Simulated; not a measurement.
GaSb:
```xyz
2
Lattice="3.5362 0.0000 0.0000 0.0000 3.5362 0.0000 0.0000 0.0000 3.5362" Properties=species:S:1:pos:R:3 pbc="T T T"
Ga     0.0000     0.0000     0.0000
Sb     1.7681     1.7681     1.7681
```

Relaxed with PBEsol. Special points in fractions of this cell's reciprocal vectors: Γ (0.000, 0.000, 0.000); X (0.000, 0.500, 0.000); M (0.500, 0.500, 0.000); R (0.500, 0.500, 0.500).

Problem. List the band energies nearest the Fermi level at these points for the unnamed program at the PBEsol with spin–orbit coupling level (PAW).

Solution. In eV from the Fermi level; about four levels below and three above (degenerate sets whole), none deeper than 8.9 eV; … stands for higher levels left out; points with the same levels are listed once.

```csv
k,below,above
Γ,-0.23 -0.23 -0.23 -0.23,4.24 4.24 4.24 4.24
X,-8.02 -8.02,1.58 1.58 2.26 2.26
M,-4.95 -4.95 -4.82 -4.82,3.15 3.15 5.49 5.49
R,-0.60 -0.60 -0.60 -0.60,18.99 18.99 …
```

Space group Pm-3m (CsCl type). A made-up cell: these elements were put on the sites of a structure type; neither database checked (COD, Materials Project) lists it. It is not the phase usual at ambient conditions (space group No. 216). The PBEsol relaxation kept the symmetry of its start. At this level the phase is mechanically unstable.

Potentials: the later of the program's two PAW sets.
